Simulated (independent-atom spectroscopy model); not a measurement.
Data sheet for Ho₂Ga₈Co from an independent-atom model

Density 8.188 g/cm³ (from a DFT-relaxed cell); formula mass 947 g/mol; mass fractions Ho 34.9 %, Ga 58.9 %, Co 6.2 %.

**X-ray fluorescence.** Simulated primary fluorescence of a thick homogeneous sample (Sherman equation, xraylib cascade cross sections); no secondary enhancement or detector response. Only a fixed set of main lines is modelled (Kα, Kβ; from Sc Lℓ, Lη, Lα, Lβ1-4,6,15, Lγ1-3; from Gd Mα and Mβ, which are rough), and Siegbahn partners within 80 eV are merged at their weighted mean. Lines under 1 keV or 0.3 % are left out.

Conditions: 30 keV photons, incidence 30°, take-off 60° from the surface.

| energy (keV) | assignment | relative intensity | depth (μm) |
| --- | --- | --- | --- |
| 5.943 | Ho Lℓ | 0.40 | 5.1 |
| 6.716 | Ho Lα1,2 | 12.5 | 6.7 |
| 6.925 | Co Kα1,2 | 6.6 | 7.2 |
| 7.471 | Ho Lβ4 | 3.0 | 8.5 |
| 7.526 | Ho Lβ1 | 10.5 | 8.6 |
| 7.649 | Co Kβ1,3 | 1.1 | 8.9 |
| 7.653 | Ho Lβ3 | 4.3 | 8.9 |
| 7.910 | Ho Lβ2,15 | 2.6 | 8.2 |
| 8.757 | Ho Lγ1 | 1.4 | 6.5 |
| 9.072 | Ho Lγ2,3 | 1.2 | 5.8 |
| 9.243 | Ga Kα1,2 | 100.0 | 6.1 |
| 10.263 | Ga Kβ1,3 | 16.1 | 7.0 |

The depth is the 1/e sampling depth of each line in this geometry.

**Electron-excited X-ray lines.** Calculated thin-foil intensities (RBEB ionisation, xraylib yields and rates) for an ideal detector. Only a fixed set of main lines is modelled (Kα, Kβ; from Sc Lℓ, Lη, Lα, Lβ1-4,6,15, Lγ1-3; from Gd Mα and Mβ, which are rough), and Siegbahn partners within 80 eV are merged at their weighted mean. Lines under 0.5 % are left out.

Conditions: 200 keV beam, spectrum up to 20 keV.

| energy (keV) | assignment | relative intensity |
| --- | --- | --- |
| 0.678 | Co Lℓ | 0.95 |
| 0.776 | Co Lα1,2 | 10.8 |
| 0.791 | Co Lβ1 | 3.1 |
| 0.866 | Co Lβ3,4 | 0.60 |
| 0.957 | Ga Lℓ | 5.2 |
| 0.984 | Ga Lη | 2.2 |
| 1.098 | Ga Lα1,2 | 100.0 |
| 1.125 | Ga Lβ1 | 45.5 |
| 1.193 | Ga Lβ3,4 | 5.6 |
| 1.348 | Ho Mα1,2 | 28.6 |
| 1.388 | Ho Mβ | 10.1 |
| 5.943 | Ho Lℓ | 1.1 |
| 6.716 | Ho Lα1,2 | 25.1 |
| 6.925 | Co Kα1,2 | 13.0 |
| 7.471 | Ho Lβ4 | 2.1 |
| 7.526 | Ho Lβ1 | 11.1 |
| 7.649 | Co Kβ1,3 | 1.8 |
| 7.653 | Ho Lβ3 | 2.9 |
| 7.910 | Ho Lβ2,15 | 4.3 |
| 8.757 | Ho Lγ1 | 2.0 |
| 9.072 | Ho Lγ2,3 | 1.2 |
| 9.243 | Ga Kα1,2 | 92.1 |
| 10.263 | Ga Kβ1,3 | 12.9 |

**X-ray optical constants.** Computed refractive index n = 1 − δ + iβ (Henke tables, independent atoms, no near-edge structure). The attenuation length counts photoabsorption alone, and no critical angle is given where β exceeds 0.3 δ.

```
hν (eV)          δ          β  attenuation length (μm)  critical angle (°)
   55.6  3.813e-02  7.887e-02                   0.0225                   –
  91.84  2.453e-02  4.320e-02                   0.0249                   –
  183.3  1.589e-02  1.672e-02                   0.0322                   –
    696  1.957e-03  5.259e-04                    0.270                3.58
   1180  5.674e-04  3.872e-04                    0.216                   –
 1253.6  5.459e-04  3.282e-04                    0.240                   –
   2660  2.013e-04  4.478e-05                    0.828                1.15
 2984.3  1.611e-04  2.982e-05                     1.11                1.03
 9251.7  1.583e-05  1.342e-06                     7.94               0.322
```

The total electron density is 2.13 per Å³.
